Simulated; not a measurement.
Unnamed-code input:

Unnamed-code input:
```yaml
crystal:
  lattice:
    - [-1.8090068787, 1.8090068787, 2.5433085995]
    - [1.8090068787, -1.8090068787, 2.5433085995]
    - [1.8090068787, 1.8090068787, -2.5433085995]
  atoms:
    - { symbol: Na, position: [0.0, 0.0, 0.0] }
kpoints:
  mp_grid: { grid: [16, 16, 16] }
basis: { xc_grid: 2 }
hamiltonian:
  xc: lda
  pseudopotentials: { kind: paw }
scf:
  occupations: { method: gaussian, width: 0.1 }
relax:
  f_tol: 0.01
  max_steps: 60
  cell: { stress_tol: 0.008 }
output: { eigenvalues: true }
```

Output (shortened):

```
Relaxation: its limit of steps is 60 (relax.max_steps)
Pseudopotentials: kind: paw
Pseudopotential: Na, paw, valence charge 9
Functional definition: SPW92
Crystal: 1 atoms, lattice volume = 33.292 Å³
Basis set: ecut = 420 eV, 645 PW (Γ), exchange–correlation on 50×50×50 points (8 copies of the dense FFT grid, shifted against one another)
Bands: 9, of which v1, the nominal top of the filled ones, is band 5 counted from 1 (4 counted from 0)
Symmetry: 16 space group operations
Space group: I4/mmm (ITA 139), of the structure as read, at distance tolerance 3.2e-5 Å
k-points: 349 of 4096
PAW frozen core: Na, regenerated for the run's functional, and the local potential with it
Initial wavefunctions: pseudopotential atomic-orbital guess
Eigensolver: davidson
Functional: x = slater, c = lda
SCF iter   1: F=—  HF=-1466.613996 eV  |F-HF|=—  |Δ(HF+E_count)|=         —  Δρ=5.63e-3  dr2=4.36e-3  ethr=1.77e-3  ⟨swp⟩=5.0  Hψ=20368  notcnv=0
all-band conjugate gradients solve this SCF's bands
preconditioner: auto → none
SCF iter   2: F=—  HF=-1466.610497 eV  |F-HF|=—  |Δ(HF+E_count)|=   3.50e-3  Δρ=1.55e-3  dr2=4.02e-4  ethr=4.84e-5  ⟨swp⟩=2.2  Hψ=7395  notcnv=0  defer=1
SCF iter   3: F=—  HF=-1466.610398 eV  |F-HF|=—  |Δ(HF+E_count)|=   9.90e-5  Δρ=2.04e-4  dr2=1.16e-5  ethr=4.46e-6  ⟨swp⟩=2.1  Hψ=4550  notcnv=0  defer=5
SCF iter   4: F=—  HF=-1466.610412 eV  |F-HF|=—  |Δ(HF+E_count)|=   1.38e-5  Δρ=4.43e-5  dr2=2.40e-7  ethr=1.28e-7  ⟨swp⟩=2.0  Hψ=4096  notcnv=0  defer=5
iter 5 did not close the SCF: its close was put off for the readings that it lacked (scf_convergence_deferred on its scf_iter line)
SCF iter   5: F=-1466.610412 eV  HF=-1466.610412 eV  |F-HF|=1.40e-9  |Δ(HF+E_count)|=   1.77e-7  Δρ=2.84e-6  dr2=1.04e-9  ethr=2.67e-9  ⟨swp⟩=2.0  Hψ=4407  notcnv=0  defer=5
SCF iter   6: F=-1466.610412 eV  HF=-1466.610412 eV  |F-HF|=0.00e0  |Δ(HF+E_count)|=  6.23e-10  Δρ=7.23e-8  dr2=1.10e-12  ethr=1.15e-11  ⟨swp⟩=2.1  Hψ=10752  notcnv=0
SCF 1 converged in 6 iterations: F = -1466.610412 eV  dr2 = 1.10e-12
relax step   1: F+E_penalty+E_count = -1466.61041153 eV  Δ(F+E_penalty+E_count) = +0.000e0 eV  max|allowed force component| = 0.000e0 eV/Å  Δτ_max = 0.0000 Å  P = +0.014 GPa  Ω = 33.292 Å³  (6 SCF iters, dr2 threshold 1.00e-7 eV, accepted)
density extrapolation: transplant  |δρ|_rms = 5.108e-3 e/Å³  SAD shift = 4.210e-4 e/Å³
Crystal: 1 atoms, lattice volume = 33.303 Å³
Initial density: handed on by an earlier stage of this run
Initial wavefunctions: those handed on with the density
iter 1 solved again at ethr=2.04e-10 eV; its pass at ethr=3.10e-3 eV (dr2=1.84e-8 eV) is discarded
SCF iter   1: F=—  HF=-1466.610413 eV  |F-HF|=—  |Δ(HF+E_count)|=         —  Δρ=3.21e-6  dr2=4.17e-9  ethr=2.04e-10  ⟨swp⟩=3.2  Hψ=30366  notcnv=0
preconditioner: auto → none
SCF iter   2: F=-1466.610413 eV  HF=-1466.610413 eV  |F-HF|=1.35e-10  |Δ(HF+E_count)|=   1.44e-9  Δρ=1.20e-6  dr2=5.76e-10  ethr=2.65e-11  ⟨swp⟩=2.0  Hψ=10192  notcnv=0
SCF 2 converged in 2 iterations: F = -1466.610413 eV  dr2 = 5.76e-10
relax step   2: F+E_penalty+E_count = -1466.61041347 eV  Δ(F+E_penalty+E_count) = -1.944e-6 eV  max|allowed force component| = 0.000e0 eV/Å  Δτ_max = 0.0000 Å  P = +0.011 GPa  Ω = 33.303 Å³  energy of the carried Pulay correction = -6.728e-8 eV  (2 SCF iters, dr2 threshold 2.38e-9 eV, accepted)
density extrapolation: transplant  |δρ|_rms = 5.106e-3 e/Å³  SAD shift = 3.109e-3 e/Å³
Crystal: 1 atoms, lattice volume = 33.373 Å³
iter 1 solved again at ethr=1.33e-8 eV; its pass at ethr=3.10e-3 eV (dr2=1.19e-6 eV) is discarded
SCF iter   1: F=—  HF=-1466.610421 eV  |F-HF|=—  |Δ(HF+E_count)|=         —  Δρ=2.21e-5  dr2=2.01e-7  ethr=1.33e-8  ⟨swp⟩=3.2  Hψ=30314  notcnv=0
preconditioner: auto → none
SCF iter   2: F=—  HF=-1466.610421 eV  |F-HF|=—  |Δ(HF+E_count)|=   5.12e-8  Δρ=9.03e-6  dr2=3.21e-8  ethr=2.24e-9  ⟨swp⟩=2.0  Hψ=4379  notcnv=0
SCF iter   3: F=-1466.610421 eV  HF=-1466.610421 eV  |F-HF|=5.64e-11  |Δ(HF+E_count)|=   1.87e-9  Δρ=1.79e-6  dr2=1.47e-9  ethr=2.01e-11  ⟨swp⟩=3.4  Hψ=11170  notcnv=0
SCF 3 converged in 3 iterations: F = -1466.610421 eV  dr2 = 1.47e-9
relax step   3: F+E_penalty+E_count = -1466.61042083 eV  Δ(F+E_penalty+E_count) = -7.358e-6 eV  max|allowed force component| = 0.000e0 eV/Å  Δτ_max = 0.0000 Å  P = -0.008 GPa  Ω = 33.373 Å³  energy of the carried Pulay correction = -4.899e-7 eV  (3 SCF iters, dr2 threshold 1.81e-9 eV, accepted)
density extrapolation: transplant  |δρ|_rms = 5.096e-3 e/Å³  SAD shift = 6.208e-4 e/Å³
Crystal: 1 atoms, lattice volume = 33.373 Å³
iter 1 solved again at ethr=7.88e-10 eV; its pass at ethr=3.10e-3 eV (dr2=7.09e-8 eV) is discarded
SCF iter   1: F=—  HF=-1466.610422 eV  |F-HF|=—  |Δ(HF+E_count)|=         —  Δρ=4.30e-6  dr2=7.15e-9  ethr=7.88e-10  ⟨swp⟩=2.9  Hψ=30284  notcnv=0
preconditioner: auto → none
SCF iter   2: F=—  HF=-1466.610422 eV  |F-HF|=—  |Δ(HF+E_count)|=   2.29e-9  Δρ=2.18e-6  dr2=1.86e-9  ethr=7.94e-11  ⟨swp⟩=1.0  Hψ=3172  notcnv=0
SCF iter   3: F=-1466.610422 eV  HF=-1466.610422 eV  |F-HF|=2.48e-11  |Δ(HF+E_count)|=   1.00e-9  Δρ=3.61e-7  dr2=1.84e-11  ethr=3.99e-12  ⟨swp⟩=3.0  Hψ=10850  notcnv=0
SCF 4 converged in 3 iterations: F = -1466.610422 eV  dr2 = 1.84e-11
relax step   4: F+E_penalty+E_count = -1466.61042191 eV  Δ(F+E_penalty+E_count) = -1.078e-6 eV  max|allowed force component| = 0.000e0 eV/Å  Δτ_max = 0.0000 Å  P = -0.008 GPa  Ω = 33.373 Å³  energy of the carried Pulay correction = -4.876e-7 eV  (3 SCF iters, dr2 threshold 3.59e-10 eV, accepted)
density extrapolation: transplant  |δρ|_rms = 5.095e-3 e/Å³  SAD shift = 1.800e-3 e/Å³
Crystal: 1 atoms, lattice volume = 33.351 Å³
iter 1 solved again at ethr=5.34e-9 eV; its pass at ethr=3.10e-3 eV (dr2=4.80e-7 eV) is discarded
SCF iter   1: F=—  HF=-1466.610424 eV  |F-HF|=—  |Δ(HF+E_count)|=         —  Δρ=9.52e-6  dr2=3.47e-8  ethr=5.34e-9  ⟨swp⟩=3.0  Hψ=30394  notcnv=0
preconditioner: auto → none
SCF iter   2: F=—  HF=-1466.610424 eV  |F-HF|=—  |Δ(HF+E_count)|=   2.60e-9  Δρ=4.45e-6  dr2=7.57e-9  ethr=3.85e-10  ⟨swp⟩=1.3  Hψ=3493  notcnv=0
SCF iter   3: F=-1466.610424 eV  HF=-1466.610424 eV  |F-HF|=1.09e-10  |Δ(HF+E_count)|=   2.59e-9  Δρ=9.39e-7  dr2=2.07e-10  ethr=3.26e-12  ⟨swp⟩=3.1  Hψ=11183  notcnv=0
SCF 5 converged in 3 iterations: F = -1466.610424 eV  dr2 = 2.07e-10
relax step   5: F+E_penalty+E_count = -1466.61042388 eV  Δ(F+E_penalty+E_count) = -1.976e-6 eV  max|allowed force component| = 0.000e0 eV/Å  Δτ_max = 0.0000 Å  P = -0.002 GPa  Ω = 33.351 Å³  energy of the carried Pulay correction = -3.574e-7 eV  (3 SCF iters, dr2 threshold 2.93e-10 eV, accepted)
Crystal: 1 atoms, lattice volume = 33.351 Å³
Initial wavefunctions: pseudopotential atomic-orbital guess (no wavefunctions were taken with the density)
iter 1 solved again at ethr=2.97e-8 eV; its pass at ethr=3.10e-3 eV (dr2=2.67e-6 eV) is discarded
SCF iter   1: F=—  HF=-1466.610390 eV  |F-HF|=—  |Δ(HF+E_count)|=         —  Δρ=2.26e-4  dr2=3.52e-7  ethr=2.97e-8  ⟨swp⟩=3.7  Hψ=29510  notcnv=0
preconditioner: auto → none
SCF iter   2: F=—  HF=-1466.610415 eV  |F-HF|=—  |Δ(HF+E_count)|=   2.55e-5  Δρ=1.13e-4  dr2=8.79e-8  ethr=3.91e-9  ⟨swp⟩=1.0  Hψ=3141  notcnv=0
SCF iter   3: F=—  HF=-1466.610424 eV  |F-HF|=—  |Δ(HF+E_count)|=   8.50e-6  Δρ=2.35e-7  dr2=7.60e-12  ethr=9.76e-10  ⟨swp⟩=1.0  Hψ=3141  notcnv=0
SCF iter   4: F=-1466.610424 eV  HF=-1466.610424 eV  |F-HF|=2.27e-13  |Δ(HF+E_count)|=  6.14e-12  Δρ=3.65e-8  dr2=2.06e-13  ethr=1.00e-12  ⟨swp⟩=5.9  Hψ=14357  notcnv=0
SCF 6 converged in 4 iterations: F = -1466.610424 eV  dr2 = 2.06e-13
relax step   6: F+E_penalty+E_count = -1466.61042392 eV  Δ(F+E_penalty+E_count) = -3.774e-8 eV  max|allowed force component| = 0.000e0 eV/Å  Δτ_max = 0.0000 Å  P = -0.002 GPa  Ω = 33.351 Å³  stress off target by 2.39e-3 GPa  SCF on the basis re-selected at this cell (its energy is not comparable with the rows above)  (4 SCF iters)
basis re-selected at this cell: Δ(F+E_penalty+E_count) = -3.774e-8 eV, ΔP =  0.000 GPa vs the last step
SCF converged after 4 iterations
Stability not checked (too_few_readings)
Free energy (F): -1466.610424 eV
Harris-Foulkes:  -1466.610424 eV  (|F-HF|=2.27e-13)
Internal energy: -1466.608447 eV  (E = F + TS)
E sigma→0 (E₀):  -1466.609435 eV
Entropy (-TS):   -0.001977 eV (-1.977 meV/atom)
Fermi energy:    2.036921 eV
--- Per-component energies (eV) ---
  E_band       = -237.315320
  E_kinetic    = 120.246748
  E_local      = -1411.414181  (includes V_loc(G=0)·N_el)
  E_nonlocal   = 116.670795
  E_hartree    = 513.171146
  E_xc         = -37.464294
  E_vxc        = -48.747350  (∫ρ·V_xc dr)
  E_paw        = -244.670435  (= ΣΔE_a)
  E_vpaw       = -40.413587  (= ΣTr[D̂ρ^β])
  E_aug_tail   = -0.000017  (compensation charges beyond the density's cutoff)
  E_ewald      = -523.289098
  E_core_change = 0.140890  (= ΣΔE_core)
  E_smearing   = -0.001977  (= −TS)
  E_closure    =  0.000000  (closes the sum)
  Σ components = -1466.610424   (vs F -1466.610424, Δ=0.00e0)
  [band-id]    e_kinetic+e_local+e_nonlocal+2·e_hartree+e_vxc+e_vpaw+e_augmentation_tail = -237.315300   (vs E_band -237.315320, Δ=1.93e-5)
--- Forces (eV/Å), atoms counted from 1 ---
  atom   1  Na     0.00000000     0.00000000     0.00000000
  max |Σ_I F_I| component: 0.0 eV/Å
--- Stress (GPa, compression-positive) ---
       -0.001940       0.000000       0.000000
        0.000000      -0.001940       0.000000
        0.000000       0.000000      -0.002393
  P = ⅓ Tr σ = -0.0021 GPa (-0.021 kbar)
  The stress holds the Pulay correction. Without it, at fixed plane waves, as pw.x and ABINIT print it: P = -0.0031 GPa
  The stress includes an estimate of the error left by incomplete SCF convergence (largest component  0.0000 GPa; it does not cover the PAW one-centre terms).
--- Band table (eV; the first three rows and the last of 349) ---
  k-point 0: bands = ["-50.3670", "-22.8524", "-22.8524", "-22.8524", "-1.4755", "13.7158", "13.7162", "13.7162", "15.0683"]
  k-point 1: bands = ["-50.3668", "-22.8543", "-22.8531", "-22.8531", "-1.3822", "12.8957", "13.1624", "13.1627", "15.0947"]
  k-point 2: bands = ["-50.3663", "-22.8598", "-22.8551", "-22.8551", "-1.1034", "11.8020", "12.2899", "12.2901", "13.9474"]
  k-point 348: bands = ["-50.3626", "-22.9011", "-22.8712", "-22.8712", "3.9197", "4.4879", "8.6243", "9.6558", "9.6558"]
  band table: 9 of 9 bands, residual norms ≤ 1.0e-3 eV
--- Relaxed structure (5 steps of the walk, 5 accepted, 1 SCFs on fresh bases) ---
  F+E_penalty+E_count = -1466.61042392 eV   max|allowed force component| = 0.000e0 eV/Å   (the final SCF, on the basis selected at the relaxed cell)
to start a new deck from the relaxed geometry:
  cell:  # Å, volume = 33.3514 Å³
    - [-1.8064751846962752, 1.8064751846962752, 2.5549961540005426]
    - [1.8064751846962752, -1.8064751846962752, 2.5549961540005426]
    - [1.8064751846962752, 1.8064751846962752, -2.5549961540005426]
  atoms:
    - { symbol: Na, position: [0.0, 0.0, 0.0] }
```

Cost: about 28 core-seconds (a rough figure) on shared cores.

Space group Fm-3m (fcc (Cu type)). This is a known high-pressure phase of the composition, computed here at zero pressure and temperature. The start was a slightly tetragonal distortion of fcc (I4/mmm), and the LDA relaxation brought it to fcc within a small tolerance; its stability against distortions is not shown here.

Potentials: the later of the program's two PAW sets.

The unnamed code is a plane-wave DFT program.
